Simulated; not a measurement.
hypothetical Ta$_{2}$N (anti-CdI2 type)

```
CELL_PARAMETERS angstrom
      3.07492     0.00000     0.00000
     -1.53746     2.66296     0.00000
      0.00000     0.00000     4.85092
ATOMIC_POSITIONS crystal
  N  0.00000 0.00000 0.00000
  Ta 0.33333 0.66667 0.25616
  Ta 0.66667 0.33333 0.74384
```

The slice is a (1 -1 0 0) plane (indices of the conventional cell) through the point (0.000, 0.000, 0.000) (fractional), spanned by u = [110] and v = [001] in vectors of this cell: u (3.07 Å) and v (4.85 Å, at 90° to u). It covers one period; positions are fractions (u, v).

All values below come from PBE-D3(BJ) (plane waves to 420 eV, PAW, scalar-relativistic). k mesh 17×17×10. Inside the PAW spheres the values are not all-electron values, and peaks at nuclei hang on which shells count as valence. Spin-orbit coupling is left out, though Ta is heavy. Ta2N is run without spin polarisation. Ta2N was placed on the CdI2 prototype; in this space group it isn't among the measured cells at hand, so it is a hypothetical phase, unless it forms under other conditions. Ta2N was relaxed with its symmetry unable to fall.

Three fields on this plane, each scaled to ten steps between its own extremes (0 low, 9 high; the total valence density on a logarithmic scale, the potential cut 8 eV below its top; x marks points blanked near nuclei; v = 0 in the bottom row):

Map A
```
|xxxxx532235xxxx|
|xxxx75333357xxx|
|xxxx65455456xxx|
|xx765567765567x|
|554446899864445|
|2223469xx964322|
|111246899864211|
|001235788753210|
|000124566542100|
|000123344332100|
|000112333321100|
|000112233221100|
|000112333321100|
|000123344332100|
|000124566542100|
|001235788753210|
|111246899864211|
|2223469xx964322|
|554446899864445|
|xx765567765567x|
|xxxx65455456xxx|
|xxxx75333357xxx|
|xxxxx532235xxxx|
|xxxxx532235xxxx|
```

Map B
```
|xxxxx621126xxxx|
|xxxx93000039xxx|
|xxxx40000004xxx|
|xx951002200159x|
|874100244200147|
|4320014xx410023|
|221001355310012|
|322100233200122|
|433210111101233|
|555432111123455|
|666554333345566|
|666665544556666|
|666554333345566|
|555432111123455|
|433210111101233|
|322100233200122|
|221001355310012|
|4320014xx410023|
|874100244200147|
|xx951002200159x|
|xxxx40000004xxx|
|xxxx93000039xxx|
|xxxxx621126xxxx|
|xxxxx731137xxxx|
```

Map C
```
|xxxxx211112xxxx|
|xxxx00000000xxx|
|xxxx00000000xxx|
|xx100000000001x|
|432000000000023|
|5430000xx000034|
|653000000000035|
|664200000000246|
|776410000001467|
|887641000014678|
|998754211245789|
|999765333356799|
|998754211245789|
|887641000014678|
|776410000001467|
|664200000000246|
|653000000000035|
|5430000xx000034|
|432000000000023|
|xx100000000001x|
|xxxx00000000xxx|
|xxxx00000000xxx|
|xxxxx211112xxxx|
|xxxxx222222xxxx|
```

### Question
Assign the maps to these fields: electron localisation function (ELF); valence electron density; electrostatic potential energy of an electron, from the cell's mean.

### Answer
A is the valence electron density; B is the electron localisation function (ELF); C is the electrostatic potential energy of an electron, from the cell's mean.
